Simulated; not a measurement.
All cells below were computed with r2SCAN (plane-wave PAW, no spin polarisation, atoms fixed as given).

**Question.** Which of them gave these results: no gap, pressure -9.2 GPa, largest force 0.00 eV/Å, largest positive Bader charge +0.00 e?
A.
Ir (500 eV, 12×12×12 mesh on the cell that ran, as a rule the primitive one, fermi-dirac 0.0198 eV)
Space group Fm-3m (No. 225). a = 3.876 Å, b = 3.876 Å, c = 3.876 Å, α = 90.00°, β = 90.00°, γ = 90.00°
```csv
atom,site,symmetry,x,y,z
Ir,4a,m-3m,0.0000,0.0000,0.0000
```
B.
Cs (500 eV, 10×10×10 mesh on the cell that ran, as a rule the primitive one, fermi-dirac 0.1 eV)
Space group Fm-3m (No. 225). a = 5.883 Å, b = 5.883 Å, c = 5.883 Å, α = 90.00°, β = 90.00°, γ = 90.00°
```csv
atom,site,symmetry,x,y,z
Cs,4a,m-3m,0.0000,0.0000,0.0000
```
C.
AlH3 (500 eV, 8×8×8 mesh on the cell that ran, as a rule the primitive one, gaussian 0.0184 eV)
```cif
data_structure
_symmetry_space_group_name_H-M 'R-3c:H'
_symmetry_Int_Tables_number 167
_cell_length_a 4.2418
_cell_length_b 4.2418
_cell_length_c 11.2833
_cell_angle_alpha 90.000
_cell_angle_beta 90.000
_cell_angle_gamma 120.000
_cell_volume 175.82
loop_
_atom_site_label
_atom_site_type_symbol
_atom_site_symmetry_multiplicity
_atom_site_Wyckoff_symbol
_atom_site_fract_x
_atom_site_fract_y
_atom_site_fract_z
_atom_site_occupancy
Al1 Al 6 b 0.00000 0.00000 0.50000 1
H1 H 18 e 0.96333 0.66667 0.41667 1
```

**Answer.** A. The others gave Cs: no gap, 4.6 GPa; AlH3: gap 4.02 eV, 12.0 GPa.

Origins: Ir, a database entry at a rescaled volume; Cs, a known structure type with other elements, at an estimated volume; AlH3, a database entry at a rescaled volume. Caveats for one or more cells: many states at the Fermi level without spin polarisation, so a magnetic state may lie lower; atoms or cell far from equilibrium.

Timing: 3 timed runs behind this needed 7.7 to 57 s of wall time each, on one thread of Arm Neoverse V1 or Arm Neoverse V2. Launch command: `dft run input.yaml --threads 1 --pin off --max-ram 2560MiB --backend cpu --events-out ev --progress --plain --runs-dir out`. The hosts were shared with other jobs. The program was a development build.
